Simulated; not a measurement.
OsN$_{3}$:
```
OsN3
1.0
    3.81593     0.00000     0.00000
    0.00000     3.81593     0.00000
    0.00000     0.00000     3.81593
Os N
1 3
Direct
  0.00000   0.00000   0.00000
  0.00000   0.50000   0.00000
  0.50000   0.00000   0.00000
  0.00000   0.00000   0.50000
```
The run is spin-polarised; directions of the spins, atom by atom: ↑ ↓ ↓ ↓.

Relaxed with r²SCAN. Special points in fractions of this cell's reciprocal vectors: Γ (0.000, 0.000, 0.000); X (0.000, 0.500, 0.000); M (0.500, 0.500, 0.000); R (0.500, 0.500, 0.500).

### Question
List the band energies nearest the Fermi level at these points for the unnamed program at the r²SCAN level (PAW).

### Answer
In eV from the Fermi level; about four levels below and three above (degenerate sets whole), none deeper than 8.9 eV; … stands for higher levels left out; points with the same levels are listed once.

```
k                                  below                above
---  -----------------------------------  -------------------
Γ ↑  -3.57 -3.57 -3.57 -3.11 -3.11 -3.11       0.08 0.08 0.08
X ↑              -2.98 -2.98 -1.80 -0.48       0.19 0.19 2.94
M ↑        -5.04 -5.04 -2.36 -1.05 -1.05  1.89 3.01 3.13 3.13
R ↑              -8.03 -6.75 -6.75 -6.75       1.91 1.91 1.91
Γ ↓  -1.98 -1.98 -1.98 -1.28 -1.28 -1.28                    …
X ↓              -2.74 -2.41 -1.47 -1.47       1.84 1.84 2.55
M ↓              -2.96 -2.87 -2.87 -0.45       1.85 1.85 2.45
R ↓  -7.44 -7.44 -7.44 -0.44 -0.44 -0.44       2.53 2.53 2.53
```

Space group Pm-3m (ReO3 type). The start of the workflow was typed in or built on a structure type; neither database checked (COD, Materials Project) lists it. Whether it is the stable phase at ambient conditions was not checked. Symmetry was held in the r²SCAN relaxation; whether a distortion lowers the energy is not shown. Magnetic state: ferrimagnetic, the only order run, not a proven ground state. All four atoms carry moments, the larger ones on N; orders that need a larger cell were not tried. Its formation energy is positive at this level, so the cell may be metastable or incomplete. Other orbital occupations within this spin state were not tried. No Hubbard U is applied. Spin–orbit coupling is left out wherever it is not named.

Potentials: the later of the program's two PAW sets.
